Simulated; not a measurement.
SiO₂:
```cif
data_O18Si9
_chemical_formula_sum 'Si9 O18'
_space_group_name_H-M_alt 'R32 :H'
_space_group_IT_number 155
_space_group_name_Hall 'R 3 2"'
_cell_length_a 7.99459
_cell_length_b 7.99459
_cell_length_c 7.86224
_cell_angle_alpha 90.000
_cell_angle_beta 90.000
_cell_angle_gamma 120.000
loop_
_atom_site_label
_atom_site_type_symbol
_atom_site_symmetry_multiplicity
_atom_site_Wyckoff_symbol
_atom_site_fract_x
_atom_site_fract_y
_atom_site_fract_z
_atom_site_occupancy
Si1 Si 9 e 0.78518 0.78518 0.50000 1
O1 O 9 e 0.19103 0.19103 0.50000 1
O2 O 9 d 0.00000 0.33361 0.00000 1
```
(The calculation used a cell of 9 atoms; values per cell refer to that cell.)

Relaxed at zero pressure with PBEsol (plane waves, PAW).

**Question.** The volume is raised by 3 % and shape and atoms relax at that volume. What pressure results, and how do the axes share the change?

**Answer.** -1.5 GPa; a 1.6 %, b 1.6 %, c -0.1 %; the energy rises by 2 meV/atom.

**Question.** The gap sampled on the k-mesh is 5.65 eV before. And after?

**Answer.** 5.59 eV.

**Question.** Give the new structure.

**Answer.** 
Space group R32, hexagonal axes (No. 155); a = b = 8.119 Å, c = 7.851 Å, α = β = 90.00°, γ = 120.00°

```
atom  site  symmetry       x       y       z
----  ----  --------  ------  ------  ------
Si      9e        .2  0.7872  0.7872  0.5000
O       9e        .2  0.1876  0.1876  0.5000
O       9d        .2  0.0000  0.3387  0.0000
```

The phase is kept; no other phase was compared at this pressure.

The workflow started from a Materials Project entry (that database holds measured and hypothetical structures alike); the Crystallography Open Database copy checked does not list it. It is not the phase usual at ambient conditions (α-quartz, space group No. 152 or 154 by handedness). The PBEsol relaxation kept the symmetry of its start; its stability against distortions is not shown here.

Potentials: the later of the program's two PAW sets.
